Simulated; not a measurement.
AlAs:
```cif
data_Al4As4
_chemical_formula_sum 'As4 Al4'
_space_group_name_H-M_alt 'F-43m'
_space_group_IT_number 216
_space_group_name_Hall 'F -4 2 3'
_cell_length_a 5.67787
_cell_length_b 5.67787
_cell_length_c 5.67787
_cell_angle_alpha 90.000
_cell_angle_beta 90.000
_cell_angle_gamma 90.000
loop_
_atom_site_label
_atom_site_type_symbol
_atom_site_symmetry_multiplicity
_atom_site_Wyckoff_symbol
_atom_site_fract_x
_atom_site_fract_y
_atom_site_fract_z
_atom_site_occupancy
As1 As 4 c 0.25000 0.25000 0.25000 1
Al1 Al 4 a 0.00000 0.00000 0.00000 1
```
(The calculation used a cell of 2 atoms; values per cell refer to that cell.)

Relaxed with r²SCAN.

Task: Give the optical modes at the zone centre with their infrared and Raman activity from DFPT, plane-wave PAW r²SCAN.

Result: Transverse frequencies, without the LO–TO term; a row sums one degenerate level.

```
ω (cm⁻¹)  degeneracy  IR ((D/Å)²/amu)  Raman (Å⁴/amu)  activity  symmetry
--------  ----------  ---------------  --------------  --------  --------
358                3            16.44             130  IR+Raman        T2
```

Task: How high does the top mode go among those that the LO–TO term moves?

Result: 399 cm⁻¹ for q along x.

The r²SCAN relaxation kept the symmetry of its start; phonons on a q-mesh show no instability.

Potentials: the later of the program's two PAW sets.
